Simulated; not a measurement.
Formation energies at 0 K from PBE in a plane-wave PAW code, against the elements in the same set-up, with no fitted corrections:

```tsv
phase	ΔH_f (eV/atom)
Y2Si, P4/nmm (Y on 2a, Y on 2c, Si on 2c)	-0.540
YSi2, I4_1/amd (Y on 4a, Si on 8e)	-0.552
Y3Si5, P-62m (Y on 3f, Si on 2d, Si on 3g)	-0.691
Y3Si, Fm-3m (Si on 4a, Y on 4b, Y on 8c)	-0.020
```

**Question.** Is YSi, Cmcm (Y on 4c, Si on 4c) stable against these phases and the elements? Estimate its formation energy too.

**Answer.** Its ΔH_f is -0.864 eV/atom. The lowest competing mixture is 0.57 Y3Si5 + 0.43 Y2Si (fractions of atoms) at -0.626 eV/atom, so it lies 237 meV/atom below it and is stable within this set. The known silicides Y5Si3 and Y5Si4 are not in this set. They compete on the yttrium-rich side, where only constructed cells stand here, so the margin is an upper bound and the full hull could make it much smaller.

Constructed cells (a structure type filled with these elements, in neither database checked): Y2Si, P4/nmm (Y on 2a, Y on 2c, Si on 2c); Y3Si, Fm-3m (Si on 4a, Y on 4b, Y on 8c). Typed or built starts, not in the databases checked: Y3Si5, P-62m (Y on 3f, Si on 2d, Si on 3g). Standing as an ambient phase not checked: YSi, Cmcm (Y on 4c, Si on 4c); YSi2, I4_1/amd (Y on 4a, Si on 8e). Unstable at this level: Y3Si, Fm-3m (Si on 4a, Y on 4b, Y on 8c). All cells were relaxed under the symmetry of their starts (and spin orders); stability against distortions was not tested throughout. Rows with no word on spin ran without spin polarisation. Scalar-relativistic: spin–orbit coupling is off unless named, which matters more the heavier the elements.

Potentials: the later of the program's two PAW sets.

Formation energies count from the lowest solids of the elements computed at the same level, not from gases.
